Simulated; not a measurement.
YCr₂O₆, settings compared

Input:

```yaml
crystal:
  lattice:
    - [5.091105, 0.0, 0.0]
    - [-2.545552, 4.409029, 0.0]
    - [0.0, 0.0, 4.715648]
  atoms:
    - { symbol: "Y", position: [0.0, 0.0, 0.0] }
    - { symbol: Cr, position: [0.3333, 0.6667, 0.5] }
    - { symbol: Cr, position: [0.6667, 0.3333, 0.5] }
    - { symbol: O, position: [0.341, 0.0, 0.2664] }
    - { symbol: O, position: [0.0, 0.341, 0.2664] }
    - { symbol: O, position: [0.659, 0.659, 0.2664] }
    - { symbol: O, position: [0.0, 0.659, 0.7336] }
    - { symbol: O, position: [0.659, 0.0, 0.7336] }
    - { symbol: O, position: [0.341, 0.341, 0.7336] }
  symmetry: { tolerance: 0.0003 }
kpoints:
  mp_grid: { grid: [4, 4, 4], shift: [0, 0, 0] }
magnetization:
  spin_polarized: false
scf:
  occupations: { method: fermi_dirac }
hamiltonian:
  pseudopotentials: { kind: paw }
  xc: r2scan
basis:
  ecutwfc: 500
output:
  forces: true
  stress: true
  eigenvalues: true
```

Run with:

```bash
dft run input.yaml --threads 1 --pin off --max-ram 2560MiB --backend cpu --events-out ev --progress --plain --runs-dir out
```

Origin of the cell: a known structure type with other elements, at an estimated volume, so it need not be a known compound.

The smearing width isn't typed, so it takes its default of 0.1 eV.

Output of this run (shortened):

```
Warning: the atoms were moved onto the symmetric positions of the space group found under crystal.symmetry.tolerance 3.0e-4 (fractional; no operation is sought that the atoms, as they stand i […]
Pseudopotentials: kind: paw
Pseudopotential: Y, paw, valence charge 11, recommended cutoff 500 eV (meta_gga), Y.paw
Pseudopotential: Cr, paw, valence charge 14, recommended cutoff 500 eV (meta_gga), Cr.paw
Pseudopotential: O, paw, valence charge 6, recommended cutoff 500 eV (meta_gga), O.paw
Functional definition: r2SCAN
  exchange = r2scan_x(k0 = k0, k1 = k1, a1 = a1)
  correlation = r2scan_c
Crystal: 9 atoms, lattice volume = 105.851 Å³
Basis set: ecut = 500 eV, 2705 PW (Γ), exchange–correlation on 160×160×144 points (64 copies of the dense FFT grid, shifted against one another)
Bands: 47, of which v1, the nominal top of the filled ones, is band 38 counted from 1 (37 counted from 0)
[… 12 lines left out …]
Initial density: superposition of atomic densities (neutral atoms: chi_scale 0, normalization atom), corrected by the library's trained network
Functional: x = r2scan, c = r2scan; τ floored in thin density (d = 2e-4 eV/Å³)
SCF iter   1: F=—  HF=-14039.718157 eV  Δρ=4.19e-2  dr2=2.51e0  dr2_τ=5.63e-1
SCF iter   2: F=—  HF=-14039.637034 eV  Δρ=1.16e-2  dr2=1.50e-1  dr2_τ=1.90e-2
SCF iter   3: F=—  HF=-14039.640584 eV  Δρ=6.13e-3  dr2=4.09e-2  dr2_τ=1.55e-3
SCF iter   4: F=—  HF=-14039.637796 eV  Δρ=1.05e-3  dr2=8.03e-4  dr2_τ=1.00e-4
SCF iter   5: F=—  HF=-14039.637621 eV  Δρ=3.52e-4  dr2=4.74e-5  dr2_τ=5.02e-6
SCF iter   6: F=—  HF=-14039.637621 eV  Δρ=9.11e-5  dr2=4.12e-6  dr2_τ=8.24e-7
SCF iter   7: F=—  HF=-14039.637621 eV  Δρ=3.70e-5  dr2=3.68e-7  dr2_τ=8.10e-8
SCF iter   8: F=—  HF=-14039.637622 eV  Δρ=1.76e-5  dr2=1.01e-7  dr2_τ=1.31e-8
SCF iter   9: F=-14039.637622 eV  HF=-14039.637622 eV  Δρ=3.33e-6  dr2=4.61e-9  dr2_τ=4.68e-10
SCF 1 converged in 9 iterations: F = -14039.637622 eV  dr2 = 4.61e-9
SCF converged after 9 iterations
Free energy (F): -14039.637622 eV
Harris-Foulkes:  -14039.637622 eV  (|F-HF|=2.15e-9)
Internal energy: -14039.290780 eV  (E = F + TS)
E sigma→0 (E₀):  -14039.464201 eV
Entropy (-TS):   -0.346841 eV (-38.538 meV/atom)
Fermi energy:    8.284590 eV
--- Per-component energies (eV) ---
  E_band       = -792.968646
  E_kinetic    = 2025.069821
  E_local      = -6257.140397  (includes V_loc(G=0)·N_el)
  E_nonlocal   = 481.097597
  E_hartree    = 2435.534410
  E_xc         = -878.767116
  E_vxc        = -1249.482022  (∫ρ·V_xc dr)
  E_paw        = -6192.114557  (= ΣΔE_a)
  E_vpaw       = -741.557262  (= ΣTr[D̂ρ^β])
  E_aug_tail   = 0.006560  (compensation charges beyond the density's cutoff)
  E_vtau       = 77.971421  (kinetic-family band-sum trace: ∫τ·v_τ [+ j·A + Jᵃ·Aᵃ] dr)
  E_ewald      = -5652.086845
  E_core_change = -0.890254  (= ΣΔE_core)
  E_smearing   = -0.346841  (= −TS)
  Σ components = -14039.637622   (vs F -14039.637622, Δ=0.00e0)
--- Forces (eV/Å), atoms counted from 1 ---
  atom   1  Y      0.000000     0.000000     0.000000
[… 3 lines left out …]
  atom   5  O     -1.544360     2.674910     3.121163
  atom   6  O     -1.544360    -2.674910     3.121163
  atom   7  O      1.544360    -2.674910    -3.121163
  atom   8  O     -3.088720     0.000000    -3.121163
  atom   9  O      1.544360     2.674910    -3.121163
  max |Σ_I F_I| component: 8.88e-16 eV/Å
--- Stress (GPa, compression-positive) ---
      -17.939212      -0.000000      -0.000000
       -0.000000     -17.939212       0.000000
       -0.000000       0.000000      -9.923618
  P = ⅓ Tr σ = -15.2673 GPa (-152.673 kbar)
```

The same input was run again with these changes:

1. `crystal.symmetry` { tolerance: 0.0003 } → { detect: false }
2. `scf.algorithm` default → direct_min; `magnetization` { spin_polarized: false } → { spin_polarized: true } (starts: ferro); `hamiltonian.hubbard` default → { sites: [{ species: Cr, l: d, u_eff: 5.0 }], double_counting: amf }; typed moments: Y1 3, Cr2 2, Cr3 1, O4 1, O5 1, O6 2, O7 1, O8 2, O9 3
3. `hamiltonian.xc` r2scan → lda; `total_charge` default → -1; `scf.lower_state_search` default → "off"
4. `scf.occupations` misspelt as OCCUPATIONS; `scf.max_iter` default → 50

| run | end | SCF iterations | P (GPa) | max force component (eV/Å) | moment (μB) | ΔE(σ→0) (meV/atom) |
| --- | --- | --- | --- | --- | --- | --- |
| base | converged | 9 | -15.27 | 3.121 | – | 0 |
| 1 | converged | 9 | -15.27 | 3.122 | – | 0.00 |
| 2 | cut by time | 10 | – | – | – | – |
| 3 | converged | 10 | – | 2.478 | – | – |
| 4 | input refused | 0 | – | – | – | – |

Energies are compared only where functional, datasets, charge and starting cell are the same.

Caveats of the base run: no spin polarisation, so a magnetic state may lie lower; the k mesh is coarse if the cell is a metal.

Run 3: charged cell with a uniform background, whose pressure depends on convention.

Time of the base run: 15 s on 1 thread of Arm Neoverse V1, on a shared host, peak memory 0.65 GiB, from the program's own first density.
